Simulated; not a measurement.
## Structure search: one Mg₂S₃ candidate

Theory: DFT PBE, scalar-relativistic, plane waves, PAW. Cutoff 420 eV, Gaussian smearing, Γ-centred meshes. Cell and atoms relax first on a coarse mesh, the cell is then made exact in the group found at 0.06 to 0.08 Å, and last on a converged mesh; the steps can't lower the symmetry of their start. No spin polarisation.

The guess for Mg₂S₃ was made by a generator: species swapped into a database cell of Ti3C2 (P6_3/mmc, No. 194), with S on the Ti sites and Mg on the C sites. Its size is a rough estimate.

```
Mg S
1.0
     3.53511    0.00000    0.00000
    -1.76755    3.06149    0.00000
     0.00000    0.00000   17.42669
Mg S
4 6
Direct
  0.66667 0.33333 0.91410
  0.33333 0.66667 0.41410
  0.66667 0.33333 0.58590
  0.33333 0.66667 0.08590
  0.33333 0.66667 0.84388
  0.66667 0.33333 0.34388
  0.66667 0.33333 0.15612
  0.33333 0.66667 0.65612
  0.00000 0.00000 0.00000
  0.00000 0.00000 0.50000
```

Formation energies are uncorrected and refer to the elements' standard structures at the same level.

Problem. What does it relax into?

Solution. The symmetry stays P6_3/mmc (No. 194). The volume per atom grows by 3.9 %, from 18.9 to 19.6 Å³. The shortest distance goes from 2.38 Å (Mg–S) to 2.10 Å (S–S). The ratio c/a of the conventional cell changes by a factor of 0.80. Conventional cell: a = 3.859 Å, c = 15.198 Å. Around Mg lie 6 S at 2.55–2.70 Å; S on a site of symmetry 3m has 1 S at 2.10 Å and 3 Mg at 2.55 Å; S on a site of symmetry -3m is surrounded by 6 Mg at 2.70 Å.

```cif
data_structure
_symmetry_space_group_name_H-M 'P6_3/mmc'
_symmetry_Int_Tables_number 194
_cell_length_a 3.8589
_cell_length_b 3.8589
_cell_length_c 15.1976
_cell_angle_alpha 90.000
_cell_angle_beta 90.000
_cell_angle_gamma 120.000
_cell_volume 195.99
loop_
_atom_site_label
_atom_site_type_symbol
_atom_site_symmetry_multiplicity
_atom_site_Wyckoff_symbol
_atom_site_fract_x
_atom_site_fract_y
_atom_site_fract_z
_atom_site_occupancy
Mg1 Mg 4 f 0.66667 0.33333 0.90021 1
S1 S 4 f 0.33333 0.66667 0.81922 1
S2 S 2 a 0.00000 0.00000 0.00000 1
```

Problem. How does it come out in energy, and is it a metal?

Solution.

| Item | Value |
| --- | --- |
| Formation energy | −1.058 eV/atom |
| Gap on the 12×12×2 mesh of the 10-atom cell | 1.30 eV |

Whether it is stable depends on the other phases of the system, which aren't compared here.

The last run used Gaussian smearing of 0.02 eV. Kohn–Sham gaps at this level usually fall short of measured ones. The reference form of S is held partly by dispersion forces, which this level lacks. A later test with randomly moved atoms came back to the same energy, though modes that don't fit the test's cell weren't probed.

Time and hardware: of two of the runs behind this (PBE cell relaxation; inputs of 10 atoms), the shorter took 23 s of wall time and the longer 87 s, on one thread of Intel Xeon at 2.7 GHz. Launch command: `dft run input.yaml --threads 1 --pin off --max-ram 2560MiB --backend cpu --events-out ev --progress --plain --runs-dir out`. The hosts were shared, and the program was a development build.
